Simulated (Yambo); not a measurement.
```
MoSe2
1.0
    3.28337     0.00000     0.00000
   -1.64169     2.84349     0.00000
    0.00000     0.00000    16.30000
Se Mo
2 1
Direct
  0.33333   0.66667   0.89724
  0.33333   0.66667   0.10276
  0.66667   0.33333   0.00000
```

Workflow: PBE (stringent potentials; pw.x of Quantum ESPRESSO, ONCV potentials, no spin-orbit coupling), then G0W0 in Yambo (6×6×1 Γ-centred k mesh, bands 20 to 122 and a 6 Ry block in the screening, 122 bands in G with the Bruneval-Gonze terminator, plasmon pole fitted at 27.2 eV, slab-truncated Coulomb interaction, stochastic integration of W near q = 0).

Question: Give the PBE and G0W0 gaps between the band edges found on this mesh, and say where the edges lie.

Answer: Edges: K → K. PBE: 1.55 eV; G0W0: 2.25 eV. Convergence of the G0W0 settings was not tested. Spin-orbit splittings are left out.

Geometry relaxed with PBE+D3(BJ).
